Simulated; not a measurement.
MgO (rock salt, Fm-3m) under volume change, DFT-PBE with PAW potentials, scaled uniformly.

```json
[
 {"V (Å³/atom)": "8.757", "E − E(relaxed) (meV/atom)": "42.4", "P (GPa)": "17.04", "gap on the k-mesh (eV)": "5.40"},
 {"V (Å³/atom)": "9.045", "E − E(relaxed) (meV/atom)": "17.8", "P (GPa)": "10.45", "gap on the k-mesh (eV)": "5.06"},
 {"V (Å³/atom)": "9.334", "E − E(relaxed) (meV/atom)": "4.2", "P (GPa)": "4.81", "gap on the k-mesh (eV)": "4.75"},
 {"V (Å³/atom)": "9.623", "E − E(relaxed) (meV/atom)": "0.0", "P (GPa)": "-0.02", "gap on the k-mesh (eV)": "4.46"},
 {"V (Å³/atom)": "9.911", "E − E(relaxed) (meV/atom)": "3.8", "P (GPa)": "-4.16", "gap on the k-mesh (eV)": "4.19"},
 {"V (Å³/atom)": "10.200", "E − E(relaxed) (meV/atom)": "14.6", "P (GPa)": "-7.72", "gap on the k-mesh (eV)": "3.94"},
 {"V (Å³/atom)": "10.489", "E − E(relaxed) (meV/atom)": "31.3", "P (GPa)": "-10.77", "gap on the k-mesh (eV)": "3.70"}
]
```

Q: What does a third-order Birch–Murnaghan fit give for V₀, B₀ and B′?

A: V₀ = 9.62 Å³/atom, B₀ = 149 GPa, B′ = 4.1.

Q: How does the gap respond to pressure near equilibrium?

A: dE_g/d ln V ≈ -9.3 eV, so dE_g/dP = −(dE_g/d ln V)/B₀ ≈ 63 meV/GPa (for the gap sampled on this mesh).

The PBE relaxation kept the symmetry of its start.

Potentials: the later of the program's two PAW sets.
